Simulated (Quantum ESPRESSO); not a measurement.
**Quadrupole interaction in CsNO3**

```xyz
10
Lattice="5.5504 0.0000 0.0000 0.0000 6.1549 0.0000 0.0000 0.0000 5.0793" Properties=species:S:1:pos:R:3 pbc="T T T"
Cs     2.7752     0.0000     3.0390
Cs     0.0000     3.0775     2.0404
N      0.0000     0.0000     0.0303
N      2.7752     3.0775     5.0491
O      2.7752     4.1699     0.6010
O      2.7752     1.9850     0.6010
O      0.0000     5.0625     4.4784
O      0.0000     1.0924     4.4784
O      2.7752     3.0775     3.7857
O      0.0000     0.0000     1.2937
```
The geometry is a computed Materials Project entry, not a measured one. It is CsNO3 in Pmmn; whether this form has been observed was not checked. Stability against distortions was not tested.

Principal values are ordered |Vxx| ≤ |Vyy| ≤ |Vzz|, η = (Vxx − Vyy)/Vzz, and C_Q = eQVzz/h is given by its size. Cores are frozen. Against all-electron runs on small test molecules, this scheme's |Vzz| missed by under 1 % on N, −2 to +6 % on O. Cs had no test against all-electron runs. Spin–orbit coupling is left out, a limit on Cs. The structure is static (0 K, no zero-point motion).

Quadrupole moments taken as inputs (sizes, barn, from the tables of PySCF and pymatgen): ¹³³Cs 0.00343, ¹⁴N 0.0204, ¹⁷O 0.0256.

What do the calculations give at each independent site (field gradients by PBE PAW (JTH datasets; density from pw.x of a modified build of Quantum ESPRESSO, gradients reconstructed from it by a script), 25 Ha, k-mesh 4×4×5 through Γ)?


```csv
site,site symmetry,Vzz (10²¹ V/m²),η_Q,∣C_Q∣ (MHz)
"Cs (atoms 1, 2)",mm2,-4.68,0.75,0.39 (¹³³Cs)
"N (atoms 3, 4)",mm2,-0.25,0.08,0.12 (¹⁴N)
"O1 (atoms 5, 6, 7, 8)",m,21.34,0.87,13.2 (¹⁷O)
"O2 (atoms 9, 10)",mm2,21.45,0.84,13.3 (¹⁷O)
```
